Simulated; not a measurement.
An input:

Input:
```yaml
crystal:
  lattice:
    - [3.7125098017, 0.0, 0.0]
    - [0.0, 3.7125098017, 0.0]
    - [0.0, 0.0, 4.9664544906]
  atoms:
    - { symbol: N, position: [0.8958784356, 0.8958784356, 0.0] }
    - { symbol: N, position: [0.1041215644, 0.1041215644, 0.0] }
    - { symbol: N, position: [0.6041215644, 0.3958784356, 0.5] }
    - { symbol: N, position: [0.3958784356, 0.6041215644, 0.5] }
kpoints:
  mp_grid: { grid: [8, 8, 6] }
  band_path:
    path:
      - [[0.0, 0.0, 0.0], [0.0, 0.5, 0.0], [0.5, 0.5, 0.0], [0.0, 0.0, 0.0], [0.0, 0.0, 0.5], [0.0, 0.5, 0.5], [0.5, 0.5, 0.5], [0.0, 0.0, 0.5]]  # Γ-X-M-Γ-Z-R-A-Z
      - [[0.0, 0.5, 0.0], [0.0, 0.5, 0.5]]  # X-R
      - [[0.5, 0.5, 0.0], [0.5, 0.5, 0.5]]  # M-A
      - [VBM, CBM]
    npoints: 12
basis: { xc_grid: 2 }
hamiltonian:
  xc: lda
  pseudopotentials: { paw: { folder: ./paw }, kind: paw }
scf:
  n_extra_bands: 8
  convergence: { dr2_threshold: 0.0000000001 }
  occupations: { method: fixed }
checkpoint: { write: static.run }
output:
  forces: true
  stress: true
  eigenvalues: true
  cutoff_correction: 700 eV
  dos:
    e_range: [-15.0, 12.0]
    de: 0.05
    nscf_kmesh: { grid: [11, 11, 9] }
    projected: { site_lists: { cell: [N] } }
```

Q: How many symmetry operations and irreducible k-points will the run report?

A: 16 operations, 60 of 384 k-points.

Q: With a cutoff of 420 eV, how many plane waves at Γ?

A: 1337.

It took around 15 core-seconds (rough) on shared server cores.

Space group P4_2/mnm. The workflow started from a Materials Project entry (that database holds measured and hypothetical structures alike); the Crystallography Open Database copy checked does not list it. It is not the usual solid phase (space group No. 205). The LDA relaxation kept the symmetry of its start; whether a distortion lowers the energy is not shown. The substance is a gas or liquid at ambient conditions. A crystal of weakly bound molecules computed without a dispersion correction: the cell and the soft elastic constants depend strongly on that.

Potentials: the earlier of the program's two PAW sets. The files were generated under PBE; for other functionals the program regenerates the frozen cores, and for LDA and PBEsol the local potential too.

The program is a plane-wave DFT code.
